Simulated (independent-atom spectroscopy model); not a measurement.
# Microprobe k-ratios of Ta₂O₅

Material: Ta₂O₅, density 8.237 g/cm³ (from a cell in the Crystallography Open Database). k-ratios are calculated against notional pure-element standards by Monte Carlo with 8000 tracks; absorption is included, secondary fluorescence is not, and H to Be give no line. Absorption of lines under 1 keV comes from tables that are poor there, so their k-ratios are uncertain by tens of per cent; lines near an edge of the matrix are ill-defined too.

Beam 15 keV at normal incidence, take-off angle 40°.

```csv
line,mass share (%),k-ratio,k / mass fraction,escaping fraction,mean depth (nm)
Ta Lα,81.9,0.717,0.88,0.98,130
O Kα,18.1,0.0914,0.50,0.25,240
```

Run: 0.56 s of CPU time on 1 thread of Intel(R) Xeon(R) Processor @ 2.60GHz (shared host), peak memory 0.87 GiB. The time includes the standards where they had not yet been cached.
